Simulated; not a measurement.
**Ga₂Sn₂O₃ and its competing phases**

The calculation used DFT PBE, scalar-relativistic, plane waves, PAW. All cells share a 420 eV cutoff and Γ-centred k meshes spaced about 0.3 Å⁻¹ or finer (0.25 for metals, 2π included). No spin polarisation.

Energies over the elements count from the elements' standard structures at the same level (O₂ as a molecule), with no fitted energy shifts. The references include grey tin.

All energies are static (0 K, no zero-point motion). Weakly bound directions are ill-defined at this level, which has no dispersion term (Ga2Sn2O3 R-3m).

The competitors are the elements and 10 reference phases of this chemical system (from databases or known types, among them Ga2O, Ga2O3, Ga3Sn, GaO, GaSn3, Sn2O, Sn3O, Sn3O4), relaxed at the same level; other known phases may be missing.

The candidate was reached from: a cell proposed by chemical analogy.

```
CELL_PARAMETERS angstrom
1.55403 0.89722 14.45325
-1.55403 0.89722 14.45325
0.00000 -1.79444 14.45325
ATOMIC_POSITIONS crystal
Ga 0.69898 0.69898 0.69898
Ga 0.30102 0.30102 0.30102
Sn 0.13440 0.13440 0.13440
Sn 0.86560 0.86560 0.86560
O 0.38232 0.38232 0.38232
O 0.61768 0.61768 0.61768
O 0.00000 0.00000 0.00000
```

Problem. Into what would it decompose?

Solution. Its formation energy is -1.097 eV/atom. The lowest competing mixture at this composition is this:

| phase | space group | source | share of atoms | ΔE_f (eV/atom) |
| --- | --- | --- | --- | --- |
| Sn | - | element | 0.2857 | 0.000 |
| Ga2O3 | C2/m (No. 12) | Materials Project | 0.7143 | -1.823 |

The mixture lies at -1.302 eV/atom, and the candidate lies 0.21 eV/atom above it. The candidate matches no cell in the subsets of the Crystallography Open Database and the Materials Project at hand. A phase this far over the hull is unlikely to be made.
